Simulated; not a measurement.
ZnS with Ag replacing Zn: gradients before and after relaxing the atoms

Start: a supercell of ZnS (space group P6_3mc) built from an entry of the Crystallography Open Database (COD), with all atoms left at the host's positions.

Space group P3m1 (No. 156); a = 7.6454, c = 12.5200 Å, γ = 120.00°.

| site | Wyckoff | site symmetry | x | y | z |
| --- | --- | --- | --- | --- | --- |
| Zn1 | 3d | .m. | 0.8333 | 0.6667 | 0.0000 |
| Zn3 | 1b | 3m. | 0.3333 | 0.6667 | 0.0000 |
| Zn5 | 3d | .m. | 0.8333 | 0.6667 | 0.5000 |
| Zn7 | 1b | 3m. | 0.3333 | 0.6667 | 0.5000 |
| Ag | 1a | 3m. | 0.0000 | 0.0000 | 0.2500 |
| Zn10 | 3d | .m. | 0.0000 | 0.5000 | 0.2500 |
| Zn13 | 3d | .m. | 0.1667 | 0.8333 | 0.7500 |
| Zn16 | 1c | 3m. | 0.6667 | 0.3333 | 0.7500 |
| S17 | 3d | .m. | 0.8333 | 0.6667 | 0.1875 |
| S19 | 1b | 3m. | 0.3333 | 0.6667 | 0.1875 |
| S21 | 3d | .m. | 0.8333 | 0.6667 | 0.6875 |
| S23 | 1b | 3m. | 0.3333 | 0.6667 | 0.6875 |
| S25 | 1a | 3m. | 0.0000 | 0.0000 | 0.4375 |
| S26 | 3d | .m. | 0.0000 | 0.5000 | 0.4375 |
| S29 | 3d | .m. | 0.1667 | 0.8333 | 0.9375 |
| S32 | 1c | 3m. | 0.6667 | 0.3333 | 0.9375 |

One atom of each set is listed.

Method: Kohn–Sham DFT, PBE, plane waves and PAW, scalar-relativistic, 420 eV cutoff, Γ-centred 3×3×2 k-points, Fermi–Dirac smearing 0.01 eV, cell charge -1.

The largest force at the start is 1.6 eV/Å. Relaxing the ions at fixed cell moves them by 0.219 Å at most (atom 25, S) and 0.059 Å rms.

```csv
site,moved (Å),first shell before,first shell after,V_zz before (10²¹ V/m²),η before
Zn1,0.020,4 S at 2.34–2.35 Å,4 S at 2.28–2.36 Å,-1.12,0.46
Zn3,0.028,4 S at 2.34–2.35 Å,4 S at 2.33–2.35 Å,-0.24,0.00
Zn5,0.018,4 S at 2.34–2.35 Å,4 S at 2.29–2.35 Å,-1.19,0.49
Ag,0.122,4 S at 2.34–2.35 Å,4 S at 2.44–2.47 Å,1.43,0.00
Zn10,0.068,4 S at 2.34–2.35 Å,4 S at 2.29–2.38 Å,1.43,0.27
S17,0.087,"3 Zn at 2.34–2.35 Å, 1 Ag at 2.34 Å","3 Zn at 2.28–2.29 Å, 1 Ag at 2.47 Å",-4.61,0.35
S19,0.010,4 Zn at 2.34–2.35 Å,4 Zn at 2.33–2.36 Å,1.39,0.00
S21,0.023,4 Zn at 2.34–2.35 Å,4 Zn at 2.33–2.35 Å,-0.83,0.20
S25,0.219,"3 Zn at 2.34 Å, 1 Ag at 2.35 Å","3 Zn at 2.29 Å, 1 Ag at 2.44 Å",-3.76,0.00
S29,0.009,4 Zn at 2.34–2.35 Å,4 Zn at 2.34–2.36 Å,0.54,0.81
```

(1) How do the gradients change?

Answers

(1) 

| site | V_zz after | η after | change of V_zz |
| --- | --- | --- | --- |
| Zn1 | -2.16 | 0.44 | -1.04 |
| Zn3 | -0.87 | 0.00 | -0.63 |
| Zn5 | -1.80 | 0.17 | -0.61 |
| Ag | -1.46 | 0.00 | -2.89 |
| Zn10 | 2.90 | 0.33 | +1.47 |
| S17 | -4.98 | 0.29 | -0.37 |
| S19 | 0.91 | 0.00 | -0.48 |
| S21 | -1.18 | 0.13 | -0.35 |
| S25 | -4.58 | 0.00 | -0.82 |
| S29 | 0.66 | 0.28 | +0.12 |

The largest change of V_zz is on Ag, from 1.43 to -1.46. In per cent, |V_zz| changes by +52 to +103 on Zn, -34 to +42 on S (all sites that start above 0.5, bar those whose gradient vanishes or changes sign or whose main axis turns by over 40°). Where |V_zz| stays above 0.1, η moves most on S29, from 0.81 to 0.28. V_zz changes sign on Ag (same axis). The table leaves out 6 of the 16 sites, with |V_zz| up to 1.07; their tensors move by 0.48 at most along any direction. The statements above cover all sites. The host's own positions weren't relaxed first, so part of the change far from the defect can be the host's relaxation.

The defect repeats with the cell of 32 atoms, so it feels its images: sites between two images don't show the values beside a lone defect, and zeros or small values of η there can come from the images' arrangement. S and Zn carry a gradient in the pure host already, so the values there aren't the defect's effect alone. A uniform background compensates the cell's charge.
Before: Without spin–orbit coupling (the program notes it for Ag) the gradients can shift by some per cent, and by up to a factor of two, as the program warns. The neighbours have not yet relaxed around the defect (largest force 1.6 eV/Å), so a real crystal will differ.
After: The relaxation keeps the site symmetry 3m of the start, so the impurity can move only along its axis; a start off the site could end lower. Without spin–orbit coupling (the program notes it for Ag) the gradients can shift by some per cent, and by up to a factor of two, as the program warns.

Run times: of two timed runs behind this (inputs of 32 atoms), the shorter took 2.1 min of wall time and the longer 8 min, on one thread of Arm Neoverse V2. Launch command: `dft run input.yaml --threads 1 --pin off --max-ram 3072MiB --backend cpu --events-out ev --progress --plain --runs-dir out`. The machines were shared, so the times are rough. The program was a development build.
